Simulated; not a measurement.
Monolayer WP4Si2 (MA2Z4 (prismatic core, outer Z over the empty site)-type, P-6m2 in the vacuum cell, 7 atoms) under equal strain ε along x and y, atoms relaxed, plane-wave PAW PBE. Strained cells keep size and symmetry, so buckling is not allowed; words on stability below refer to the unstrained layer.

```tsv
ε (%)	tension xx (N/m)	gap on the k-mesh (eV)
-4	-12.33	0.81
-2	-5.79	0.65
0	0.00	0.52
2	?	?
4	9.65	0.28
```

Task: Fit the shown tensions and predict the withheld one.

Result: A parabola gives σ = 0.02 + 274.6ε + (-847)ε² N/m, whose slope estimates C11 + C12. At ε = 0.02 that is 5.17 N/m. The run itself gave 5.14 N/m.

Task: Do the same for the gap, with a straight line.

Result: E_g = 0.53 + (-6.54)ε eV gives 0.40 eV. The run gave 0.44 eV.

The layer was typed in or built on a layer type; whether it exists free-standing was not checked. The PBE relaxation kept the symmetry of its start; its stability against distortions is not shown here. No spin polarisation was allowed. Spin–orbit coupling is left out wherever it is not named.

Potentials: the later of the program's two PAW sets.
